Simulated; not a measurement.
KNbO3 (cubic perovskite)

```
KNbO3
1.0
    3.99630     0.00000     0.00000
    0.00000     3.99630     0.00000
    0.00000     0.00000     3.99630
K Nb O
1 1 3
Direct
  0.00000   0.00000   0.00000
  0.50000   0.50000   0.50000
  0.00000   0.50000   0.50000
  0.50000   0.50000   0.00000
  0.50000   0.00000   0.50000
```

The relaxed cell is deformed in two ways at once: its volume V is scaled, and at that volume it is stretched along z (the c axis of the conventional cell) so that c/a changes. Fractional atomic positions are held.

Level of theory: r2SCAN (plane waves to 500 eV, PAW, scalar-relativistic). k mesh 8×8×8 (Γ-centred), Fermi-Dirac smearing 0.05 eV. Compression counts positive. KNbO3 is run without spin polarisation. KNbO3 was relaxed with its symmetry unable to fall. The PAW data are the program's earlier set. This is a high-temperature form of KNbO3.

At one point of the scan the stress tensor (GPa) is:

```
   -9.5      0.0      0.0
    0.0     -9.5      0.0
    0.0      0.0     -1.3
```

### Question
Which point is it?
(A) V/V₀ = 1.013, (c/a)/(c/a)₀ = 1.027
(B) V/V₀ = 1.027, (c/a)/(c/a)₀ = 0.960
(C) V/V₀ = 1.013, (c/a)/(c/a)₀ = 1.000
(D) V/V₀ = 1.040, (c/a)/(c/a)₀ = 0.973

### Answer
D, V/V₀ = 1.040, (c/a)/(c/a)₀ = 0.973

(Under strain, the slope of the energy per volume gives the stress and its curvature an elastic modulus.)
